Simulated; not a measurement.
## Fe: how the result moves with the method

System: Fe in a typed cell, space group Cmcm, 2 atoms, 11.37 Å³ an atom.

```xyz
2
Lattice="-1.4165 1.4165 1.4165 1.4165 -1.4165 1.4165 2.8330 2.8330 -2.8330" Properties=species:S:1:pos:R:3 pbc="T T T"
Fe   -0.7083   -0.7083    0.6733
Fe    0.7083    0.7083   -0.6733
```

Method: PBE, scalar-relativistic, point nuclei, basis target 0.25 meV an atom; all-electron LAPW (development build of 0.2). Sampling: 8×8×4 Γ-centred k-points, Fermi–Dirac smearing of 0.1 eV. Collinear spin, started from 2.2, 2.2 μB on the atoms as listed. A denser mesh would move the values somewhat. Open d or f shells end in the lowest state reached from this start, which needn't be the ground state. Atoms are numbered as listed.

Forces (eV/Å): Fe1 (0.000, 0.000, 0.299); Fe2 (0.000, 0.000, -0.299).

Stress tensor (GPa, compression positive), pressure -1.01 GPa:
```
-0.96  0.10  0.00
 0.10 -0.96  0.00
 0.00  0.00 -1.11
```

Absolute spin moment 4.44 μB a cell, net 4.19; in the spheres Fe1 2.15, Fe2 2.15.

Task: Against the first run, what changes with Dirac core shells (Fe 2p)?

Result: The pressure stays at -1.01 GPa, and the forces stay within 0.001 eV/Å. Absolute spin moment 4.44 μB a cell, net 4.19; in the spheres Fe1 2.15, Fe2 2.15.

Of two timed runs behind this (PBE single point; inputs of 2 atoms), the shorter needed 30 s of wall time and the longer 32 s, on one thread (processor not recorded). Launch command: `dft run in.yaml --backend cpu --pin off --plain --threads 1 --events-out e.ndjson --runs-dir o`. The hosts were shared with other jobs.
